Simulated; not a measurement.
## From formation energies to a reaction energy: In3GaN4

The calculation used an electronic-structure code, DFT PBE, scalar-relativistic, plane waves, PAW. All cells share a 420 eV cutoff and Γ-centred k meshes spaced at most about 0.3 Å⁻¹ (about 0.25 or finer for metals, 2π included). No spin polarisation.

Energies over the elements count from the elements' standard structures at the same level (N₂ as a molecule), with no fitted energy shifts.

These are static total energies at zero pressure.

A trial structure of In3GaN4 (reached from: In and Ga ordered on rock salt sites; relaxed: space group Pm-3m (No. 221), a = 4.624 Å) has a formation energy of 0.333 eV/atom. At its composition the lowest mixture among the elements and 8 reference phases computed alike (others may be missing) consists of these:

```csv
phase,source,ΔE_f (eV/atom)
In (solid),element,-0.002
N2 (gas),element,0.000
GaN (P6_3mc),Materials Project,-0.443
```

The lowest database cell of In (-0.002) lies slightly below the reference, hence the non-zero entry.

Question: Write the balanced decomposition and find its energy per atom, per formula unit and per mole of formula units.

Answer: Balancing In, Ga and N gives 2 In3GaN4 → 6 In + 3 N2 + 2 GaN. The left side holds 16 atoms, and the products take 6/16 (In), 6/16 (N2) and 4/16 (GaN) of them. The mixture therefore lies at 6/16 × (-0.002) + 6/16 × (0.000) + 4/16 × (-0.443) = -0.112 eV/atom. The reaction energy is -0.112 − (0.333) = -0.445 eV/atom. Times 8 atoms that is -3.560 eV per In3GaN4, and times 96.485 it is -343 kJ per mole of In3GaN4. Decomposition is downhill, so the trial structure is unstable against this mixture. Entropy of the gas would favour the products further at finite temperature.
